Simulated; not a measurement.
A run. Input:

Input:
```yaml
crystal:
  lattice:
    - [5.2293021161, 2.2269568349, 0.0]
    - [-5.2293021161, 2.2269568349, 0.0]
    - [-4.7641376071, 0.0, 5.315672697]
  atoms:
    - { symbol: Y, position: [0.5375982576, 0.4624017424, 0.2975805223] }
    - { symbol: Y, position: [0.4624017424, 0.5375982576, 0.7024194777] }
    - { symbol: Ga, position: [0.8422542567, 0.1577457433, 0.8950092186] }
    - { symbol: Ga, position: [0.1577457433, 0.8422542567, 0.1049907814] }
    - { symbol: Au, position: [0.177204333, 0.822795667, 0.7171456915] }
    - { symbol: Au, position: [0.822795667, 0.177204333, 0.2828543085] }
kpoints:
  mp_grid: { grid: [11, 11, 8] }
hamiltonian:
  xc: r2scan
  pseudopotentials: { kind: paw }
scf:
  occupations: { method: gaussian, width: 0.1 }
relax:
  f_tol: 0.01
  max_steps: 60
  cell: { stress_tol: 0.008 }
output: { eigenvalues: true }
```

Output (shortened):

```
Pseudopotential: Y, paw, valence charge 11
Pseudopotential: Ga, paw, valence charge 13
Pseudopotential: Au, paw, valence charge 19
Functional definition: r2SCAN
Crystal: 6 atoms, lattice volume = 123.807 Å³
Basis set: ecut = 500 eV, 3151 PW (Γ), exchange–correlation on 180×180×216 points (64 copies of the dense FFT grid, shifted against one another)
Bands: 52, of which v1, the nominal top of the filled ones, is band 43 counted from 1 (42 counted from 0)
Symmetry: 4 space group operations
Space group: C2/m (ITA 12), of the structure as read, at distance tolerance 5.0e-5 Å
k-points: 270 of 968
SCF 1 converged in 9 iterations: F = -41632.383865 eV  dr2 = 1.88e-8
relax step   1: F+E_penalty+E_count = -41632.38386472 eV  Δ(F+E_penalty+E_count) = +0.000e0 eV  max|allowed force component| = 2.007e-2 eV/Å  Δτ_max = 0.0000 Å  P = -0.005 GPa  Ω = 123.807 Å³  (9 SCF iters, dr2 threshold 1.00e-7 eV, accepted)
Crystal: 6 atoms, lattice volume = 123.735 Å³
Basis set: ecut = 500 eV, 3153 PW (Γ), exchange–correlation on 180×180×216 points (64 copies of the dense FFT grid, shifted against one another)
SCF 2 converged in 7 iterations: F = -41632.383923 eV  dr2 = 1.69e-8
relax step   2: F+E_penalty+E_count = -41632.38392304 eV  Δ(F+E_penalty+E_count) = -5.833e-5 eV  max|allowed force component| = 1.425e-2 eV/Å  Δτ_max = 0.0046 Å  P = +0.048 GPa  Ω = 123.735 Å³  energy of the carried Pulay correction = +2.629e-5 eV  (7 SCF …
Crystal: 6 atoms, lattice volume = 123.801 Å³
Basis set: ecut = 500 eV, 3157 PW (Γ), exchange–correlation on 180×180×216 points (64 copies of the dense FFT grid, shifted against one another)
SCF 3 converged in 7 iterations: F = -41632.383957 eV  dr2 = 3.90e-9
relax step   3: F+E_penalty+E_count = -41632.38395703 eV  Δ(F+E_penalty+E_count) = -3.399e-5 eV  max|allowed force component| = 2.588e-3 eV/Å  Δτ_max = 0.0019 Å  P = -0.005 GPa  Ω = 123.801 Å³  energy of the carried Pulay correction = +2.079e-6 eV  (7 SCF …
Crystal: 6 atoms, lattice volume = 123.795 Å³
SCF 4 converged in 6 iterations: F = -41632.383960 eV  dr2 = 2.40e-10
relax step   4: F+E_penalty+E_count = -41632.38396013 eV  Δ(F+E_penalty+E_count) = -3.100e-6 eV  max|allowed force component| = 1.191e-3 eV/Å  Δτ_max = 0.0002 Å  P =  0.000 GPa  Ω = 123.795 Å³  energy of the carried Pulay correction = +4.140e-6 eV  (6 SCF …
Crystal: 6 atoms, lattice volume = 123.795 Å³
SCF 5 converged in 7 iterations: F = -41632.383955 eV  dr2 = 4.72e-13
relax step   5: F+E_penalty+E_count = -41632.38395539 eV  Δ(F+E_penalty+E_count) = +4.740e-6 eV  max|allowed force component| = 1.191e-3 eV/Å  Δτ_max = 0.0000 Å  P =  0.000 GPa  Ω = 123.795 Å³  stress off target by 3.08e-3 GPa  SCF on the basis re-selected at …
SCF converged after 7 iterations
Stability not checked: this state was not tested for a lower state beside it, because too few of the mixer's solves of this state at the end of the SCF gave a …
Free energy (F): -41632.383955 eV
Harris-Foulkes:  -41632.383955 eV  (|F-HF|=0.00e0)
Internal energy: -41632.373777 eV  (E = F + TS)
E sigma→0 (E₀):  -41632.378866 eV
Entropy (-TS):   -0.010178 eV (-1.696 meV/atom)
Fermi energy:    13.845709 eV
--- Per-component energies (eV) ---
  E_band       = -871.204127
  E_kinetic    = 2049.796680
  E_local      = -9458.096710  (includes V_loc(G=0)·N_el)
  E_nonlocal   = 1091.205610
  E_hartree    = 4121.612397
  E_xc         = -902.644414
  E_vxc        = -1186.829289  (∫ρ·V_xc dr)
  E_paw        = -29143.743952  (= ΣΔE_a)
  E_vpaw       = -1684.778393  (= ΣTr[D̂ρ^β])
  E_aug_tail   = 0.001371  (compensation charges beyond the density's cutoff)
  E_vtau       = 74.271824  (kinetic-family band-sum trace: ∫τ·v_τ [+ j·A + Jᵃ·Aᵃ] dr)
  E_ewald      = -9388.538066
  E_core_change = -1.966694  (= ΣΔE_core)
  E_smearing   = -0.010178  (= −TS)
  E_closure    =  0.000000  (closes the sum)
  Σ components = -41632.383955   (vs F -41632.383955, Δ=0.00e0)
--- Forces (eV/Å), atoms counted from 1 ---
  atom   1  Y     -0.00010741     0.00000000    -0.00011540
  atom   2  Y      0.00010741     0.00000000     0.00011540
  atom   3  Ga     0.00119069     0.00000000     0.00026003
  atom   4  Ga    -0.00119069     0.00000000    -0.00026003
  atom   5  Au    -0.00008793     0.00000000     0.00009222
  atom   6  Au     0.00008793     0.00000000    -0.00009222
  max |Σ_I F_I| component: 0.00e0 eV/Å
--- Stress (GPa, compression-positive) ---
       -0.001362       0.000000       0.001779
        0.000000       0.001168       0.000000
        0.001779       0.000000      -0.001238
  P = ⅓ Tr σ = -0.0005 GPa (-0.005 kbar)
--- Band table (eV; the first three rows and the last of 270) ---
  k-point 0: bands = ["-94.6083", "-94.6053", "-45.4499", "-45.4459", "-45.4433", "-45.3995", "-45.3645", "-45.3384", "-30.6117", "-30.5827", "-10.1201", "-9.9648", "-9.9198", "-9.8948", "-9.8867", "-9.8287", "-1.3180", "-1.2194", "-1.2108", "-1.1631", …
  k-point 1: bands = ["-94.6083", "-94.6053", "-45.4500", "-45.4459", "-45.4432", "-45.3995", "-45.3643", "-45.3386", "-30.6109", "-30.5834", "-10.1118", "-9.9657", "-9.9205", "-9.8952", "-9.8861", "-9.8380", "-1.3179", "-1.2186", "-1.2110", "-1.1632", …
  k-point 2: bands = ["-94.6083", "-94.6053", "-45.4502", "-45.4459", "-45.4430", "-45.3995", "-45.3638", "-45.3390", "-30.6088", "-30.5854", "-10.0887", "-9.9676", "-9.9240", "-9.8959", "-9.8848", "-9.8625", "-1.3179", "-1.2166", "-1.2116", "-1.1634", …
  k-point 269: bands = ["-94.6083", "-94.6053", "-45.4503", "-45.4460", "-45.4428", "-45.3996", "-45.3635", "-45.3393", "-30.6051", "-30.5880", "-10.1339", "-10.0053", "-9.9175", "-9.8969", "-9.8597", "-9.8305", "-1.3246", "-1.2253", "-1.2248", "-1.1716", …
--- Relaxed structure (4 steps of the walk, 4 accepted, 1 SCFs on fresh bases) ---
  F+E_penalty+E_count = -41632.38395539 eV   max|allowed force component| = 1.191e-3 eV/Å   (the final SCF, on the basis selected at the relaxed cell)
  cell:  # Å, volume = 123.7954 Å³
    - [5.22888116211627, 2.2268786814033223, 0.001711021689087137]
    - [-5.22888116211627, 2.2268786814033223, -0.001711021689087137]
    - [-4.762014816384347, 0.0, 5.314246831845682]
  atoms:
    - { symbol: Y, position: [0.5373303670956677, 0.46266963290433233, 0.29727433227734135] }
    - { symbol: Y, position: [0.4626696329043324, 0.5373303670956677, 0.7027256677226589] }
    - { symbol: Ga, position: [0.8423304799699066, 0.15766952003009344, 0.8948592731851551] }
    - { symbol: Ga, position: [0.15766952003009352, 0.8423304799699065, 0.10514072681484522] }
    - { symbol: Au, position: [0.1769488038161936, 0.8230511961838064, 0.7166541270602806] }
    - { symbol: Au, position: [0.8230511961838066, 0.1769488038161934, 0.2833458729397195] }
```

Cost: about 20 core-minutes (a rough figure) on shared cores.

The workflow started from a Materials Project entry (that database holds measured and hypothetical structures alike); the Crystallography Open Database copy checked does not list it. Its standing as an ambient phase is unchecked. The cell was relaxed with r²SCAN under the symmetry of its start; its stability against distortions is not shown here. No spin polarisation was allowed. Spin–orbit coupling is left out wherever it is not named.

Potentials: the later of the program's two PAW sets.

The program is a plane-wave DFT code.
